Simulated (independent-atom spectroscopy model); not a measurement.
**Ta₂N: X-ray fluorescence**

Material: Ta₂N, density 15.606 g/cm³ (from a DFT-relaxed cell). Calculated with the Sherman equation for a thick sample under monochromatic light: primary fluorescence only, ideal detector. Only a fixed set of main lines is modelled (Kα, Kβ; from Sc Lℓ, Lη, Lα, Lβ1-4,6,15, Lγ1-3; from Gd Mα and Mβ, which are rough), and Siegbahn partners within 80 eV are merged at their weighted mean. Lines under 1 keV or 0.3 % are left out.

Conditions: 59.54 keV photons, incidence 45°, take-off 45° from the surface.

```tsv
energy (keV)	assignment	relative intensity	depth (μm)
1.709	Ta Mα1,2	2.8	0.38
1.766	Ta Mβ	0.54	0.22
7.173	Ta Lℓ	3.4	2.1
8.140	Ta Lα1,2	100.0	2.9
8.428	Ta Lη	2.0	3.2
9.213	Ta Lβ4	32.8	4.0
9.316	Ta Lβ6	1.5	4.1
9.343	Ta Lβ1	93.7	4.1
9.488	Ta Lβ3	44.9	4.3
9.651	Ta Lβ2,15	26.7	4.5
10.895	Ta Lγ1	10.2	2.4
11.251	Ta Lγ2,3	9.2	1.9
```

The depth is the 1/e sampling depth of each line in this geometry.

No peak is listed for N: its lines are not excited, lie outside the range or fall under the cut.
